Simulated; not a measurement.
A starting guess for Y:

```xyz
2
Lattice="3.6500 0.0000 0.0000 -1.8250 3.1610 0.0000 0.0000 0.0000 5.7341" Properties=species:S:1:pos:R:3 pbc="T T T"
Y      0.0000     2.1073     4.3006
Y      1.8250     1.0537     1.4335
```

Question: What pressure does the unnamed program at the PBEsol level (PAW) find here?

Answer: -2.2 GPa.

Question: Cell and atoms are relaxed under the start's symmetry. What changes?

Answer: The volume shrinks by 5.4 % and the energy changes by -14 meV/atom; space group P6_3/mmc. Structure at the end of this first relaxation, on a coarse k-mesh:
```xyz
2
Lattice="3.6021 0.0000 0.0000 -1.8010 3.1195 0.0000 0.0000 0.0000 5.5701" Properties=species:S:1:pos:R:3 pbc="T T T"
Y      0.0000     2.0797     4.1775
Y      1.8010     1.0398     1.3925
```

The PBEsol relaxation kept the symmetry of its start. The run is not spin-polarised.

Potentials: the later of the program's two PAW sets.
